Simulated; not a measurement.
A run. Input:

Input:
```yaml
crystal:
  lattice:
    - [0.0, 2.7586609346, 2.7586609346]
    - [2.7586609346, 0.0, 2.7586609346]
    - [2.7586609346, 2.7586609346, 0.0]
  atoms:
    - { symbol: Os, position: [0.0, 0.0, 0.0] }
    - { symbol: Os, position: [0.25, 0.25, 0.25] }
kpoints:
  mp_grid: { grid: [13, 13, 13] }
  band_path:
    path:
      - [[0.0, 0.0, 0.0], [0.5, 0.0, 0.5], [0.625, 0.25, 0.625]]  # Γ-X-U
      - [[0.375, 0.375, 0.75], [0.0, 0.0, 0.0], [0.5, 0.5, 0.5], [0.5, 0.25, 0.75], [0.5, 0.0, 0.5]]  # K-Γ-L-W-X
    npoints: 18
hamiltonian:
  xc: r2scan
  pseudopotentials: { kind: paw }
scf:
  n_extra_bands: 8
  convergence: { dr2_threshold: 0.0000000001 }
  occupations: { method: gaussian, width: 0.1 }
checkpoint: { write: metal.run }
output:
  forces: true
  stress: true
  eigenvalues: true
  cutoff_correction: 700 eV
  dos:
    e_range: [-15.0, 12.0]
    de: 0.05
    nscf_kmesh: { grid: [19, 19, 19] }
    projected: { site_lists: { cell: [Os] } }
```

Output (shortened):

```
Pseudopotential: Os, paw, valence charge 16
Functional definition: r2SCAN
Crystal: 2 atoms, lattice volume = 41.988 Å³
Basis set: ecut = 500 eV, 1067 PW (Γ), exchange–correlation on 120×120×120 points (64 copies of the dense FFT grid, shifted against one another)
Bands: 24, of which v1, the nominal top of the filled ones, is band 16 counted from 1 (15 counted from 0)
Symmetry: 48 space group operations
Space group: Fd-3m (ITA 227), of the structure as read, at distance tolerance 3.5e-5 Å
k-points: 84 of 2197
SCF iter   1: F=—  HF=-22792.719840 eV  |F-HF|=—  |Δ(HF+E_count)|=         —  Δρ=1.52e-2  dr2=1.20e-1  dr2_τ=6.53e-2  ethr=1.77e-3  ⟨swp⟩=5.3  Hψ=8988  notcnv=0  defer=23
preconditioner: auto → Kerker (q_TF=auto, 2.608 Å⁻¹)
SCF iter   2: F=—  HF=-22792.705857 eV  |F-HF|=—  |Δ(HF+E_count)|=   1.40e-2  Δρ=7.35e-3  dr2=3.20e-2  dr2_τ=2.29e-3  ethr=3.75e-4  ⟨swp⟩=2.0  Hψ=3076  notcnv=0  defer=149
SCF iter   3: F=—  HF=-22792.701975 eV  |F-HF|=—  |Δ(HF+E_count)|=   3.88e-3  Δρ=1.64e-3  dr2=1.78e-3  dr2_τ=8.08e-5  ethr=1.00e-4  ⟨swp⟩=2.0  Hψ=2755  notcnv=0  defer=149
SCF iter   4: F=—  HF=-22792.702250 eV  |F-HF|=—  |Δ(HF+E_count)|=   2.76e-4  Δρ=4.68e-4  dr2=8.35e-5  dr2_τ=5.31e-6  ethr=5.55e-6  ⟨swp⟩=2.0  Hψ=2465  notcnv=0  defer=149
SCF iter   5: F=—  HF=-22792.702300 eV  |F-HF|=—  |Δ(HF+E_count)|=   4.96e-5  Δρ=1.05e-4  dr2=4.48e-6  dr2_τ=3.11e-7  ethr=2.61e-7  ⟨swp⟩=2.1  Hψ=2500  notcnv=0  defer=149
SCF iter   6: F=—  HF=-22792.702296 eV  |F-HF|=—  |Δ(HF+E_count)|=   3.74e-6  Δρ=2.10e-5  dr2=1.27e-7  dr2_τ=1.08e-8  ethr=1.40e-8  ⟨swp⟩=2.0  Hψ=2545  notcnv=0  defer=149
SCF iter   7: F=—  HF=-22792.702295 eV  |F-HF|=—  |Δ(HF+E_count)|=   1.74e-6  Δρ=2.86e-6  dr2=1.84e-9  dr2_τ=3.06e-10  ethr=3.96e-10  ⟨swp⟩=2.0  Hψ=2550  notcnv=0  defer=149
SCF iter   8: F=-22792.702295 eV  HF=-22792.702295 eV  |F-HF|=2.33e-10  |Δ(HF+E_count)|=   6.11e-9  Δρ=5.46e-7  dr2=6.73e-11  dr2_τ=2.13e-12  ethr=1.00e-12  ⟨swp⟩=9.9  Hψ=8643  notcnv=0
SCF 1 converged in 8 iterations: F = -22792.702295 eV  dr2 = 6.73e-11
NSCF: frozen V_eff on 110 k-points
NSCF: frozen V_eff on 220 k-points
SCF converged after 8 iterations
Free energy (F): -22792.702295 eV
Harris-Foulkes:  -22792.702295 eV  (|F-HF|=2.33e-10)
Internal energy: -22792.695143 eV  (E = F + TS)
E sigma→0 (E₀):  -22792.698719 eV
Entropy (-TS):   -0.007152 eV (-3.576 meV/atom)
Estimated correction to a cutoff of 700 eV: -0.004509 eV
Fermi energy:    15.469388 eV
--- Per-component energies (eV) ---
  E_band       = -475.215897
  E_kinetic    = 1122.374931
  E_local      = -2892.359103  (includes V_loc(G=0)·N_el)
  E_nonlocal   = 0.933224
  E_hartree    = 1157.178174
  E_xc         = -502.104419
  E_vxc        = -622.527586  (∫ρ·V_xc dr)
  E_paw        = -18078.845756  (= ΣΔE_a)
  E_vpaw       = -434.478050  (= ΣTr[D̂ρ^β])
  E_aug_tail   = -0.000305  (compensation charges beyond the density's cutoff)
  E_vtau       = 36.484719  (kinetic-family band-sum trace: ∫τ·v_τ [+ j·A + Jᵃ·Aᵃ] dr)
  E_ewald      = -3599.101863
  E_core_change = -0.770026  (= ΣΔE_core)
  E_smearing   = -0.007152  (= −TS)
  E_closure    =  0.000000  (closes the sum)
  Σ components = -22792.702295   (vs F -22792.702295, Δ=0.00e0)
  [band-id]    e_kinetic+e_local+e_nonlocal+2·e_hartree+e_vxc+e_vpaw+e_augmentation_tail+e_vtau = -475.215822   (vs E_band -475.215897, Δ=7.46e-5)
--- Forces (eV/Å), atoms counted from 1 ---
  atom   1  Os     0.00000000     0.00000000     0.00000000
  atom   2  Os     0.00000000     0.00000000     0.00000000
  max |Σ_I F_I| component: 1.02e-16 eV/Å
--- Stress (GPa, compression-positive) ---
       -0.000094       0.000000       0.000000
        0.000000      -0.000094       0.000000
        0.000000       0.000000      -0.000094
  P = ⅓ Tr σ = -0.0001 GPa (-0.001 kbar)
--- Band table (eV; the first three rows and the last of 84) ---
  k-point 0: bands = ["-72.7633", "-72.4115", "-31.9365", "-31.9365", "-31.9365", "-30.9614", "-30.9614", "-30.9614", "7.5450", "10.9849", "10.9849", "11.6744", "11.6744", "11.6744", "14.9536", "14.9536", "14.9536", "18.2089", "18.2089", "27.3760", "27.4828", …
  k-point 1: bands = ["-72.7595", "-72.4154", "-31.9429", "-31.9429", "-31.9348", "-30.9635", "-30.9545", "-30.9545", "7.6602", "10.9160", "10.9160", "11.6596", "11.7907", "11.7907", "14.8217", "14.9323", "14.9323", "18.1989", "18.1989", "26.9352", "27.4188", …
  k-point 2: bands = ["-72.7486", "-72.4266", "-31.9604", "-31.9604", "-31.9304", "-30.9696", "-30.9360", "-30.9360", "7.9935", "10.8159", "10.8159", "11.6211", "12.0019", "12.0019", "14.4830", "14.9052", "14.9052", "18.1607", "18.1607", "25.6287", "26.7967", …
  k-point 83: bands = ["-72.6044", "-72.5726", "-32.1506", "-32.1332", "-31.5155", "-31.3943", "-30.7554", "-30.7390", "10.2013", "10.2289", "11.4649", "11.5651", "13.0078", "13.2208", "13.3220", "13.8567", "18.0160", "18.2012", "18.4472", "18.7261", …
```

Cost: about 40 core-seconds (a rough figure) on shared cores.

The start of the workflow was typed in or built on a structure type; neither database checked (COD, Materials Project) lists it. It is not the phase usual at ambient conditions (space group No. 194). The cell was relaxed with r²SCAN under the symmetry of its start; whether a distortion lowers the energy is not shown. No spin polarisation was allowed. Scalar-relativistic: spin–orbit coupling is off unless named, which matters more the heavier the elements.

Potentials: the later of the program's two PAW sets.

The program is a plane-wave DFT code.
